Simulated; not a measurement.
TeO₂:
```xyz
12
Lattice="4.2952 0.0000 0.0000 0.0000 4.9404 0.0000 0.0000 0.0000 8.5650" Properties=species:S:1:pos:R:3 pbc="T T T"
Te     1.5582     0.1397     5.1526
Te     0.5894     4.8007     0.8701
Te     3.7058     2.3305     3.4124
Te     2.7370     2.6099     7.6949
O      3.3417     0.6939     4.6256
O      3.1011     4.2464     0.3431
O      1.1941     1.7762     3.9394
O      0.9535     3.1641     8.2219
O      0.7755     3.8089     2.4434
O      1.3721     1.1314     6.7259
O      2.9231     3.6016     6.1216
O      3.5197     1.3388     1.8391
```

Tensor components refer to the Cartesian frame of this cell.

Q: Give the proper piezoelectric stress tensor with relaxed ions from PBEsol (plane waves, PAW).

A: In C/m², rows x, y, z, Voigt columns; mesh uncertainty up to 0.00.
```
0.00  0.00  0.00  0.05  0.00  0.00
0.00  0.00  0.00  0.00  0.76  0.00
0.00  0.00  0.00  0.00  0.00  0.16
```

The elastic tensor of the same run (GPa):

```
50.3   8.0   1.5   0.0   0.0   0.0
 8.0  49.9  25.5   0.0   0.0   0.0
 1.5  25.5  51.9   0.0   0.0   0.0
 0.0   0.0   0.0  47.9   0.0   0.0
 0.0   0.0   0.0   0.0  38.8   0.0
 0.0   0.0   0.0   0.0   0.0  28.6
```

Q: Convert to strain constants d = e·S.

A: In pC/N:
```
 0.0   0.0   0.0   1.1   0.0   0.0
 0.0   0.0   0.0   0.0  19.6   0.0
 0.0   0.0   0.0   0.0   0.0   5.5
```

Space group P2_12_12_1. The first step of the workflow began from a Materials Project structure, measured or hypothetical; the Crystallography Open Database files this formula in space group No. 19, but the cells were not matched. Its standing as an ambient phase is unchecked. Symmetry was held in the PBEsol relaxation; phonons on a q-mesh show no instability. Spin–orbit coupling is left out wherever it is not named.

Potentials: the earlier of the program's two PAW sets. The files were generated under PBE; for other functionals the program regenerates the frozen cores, and for LDA and PBEsol the local potential too.
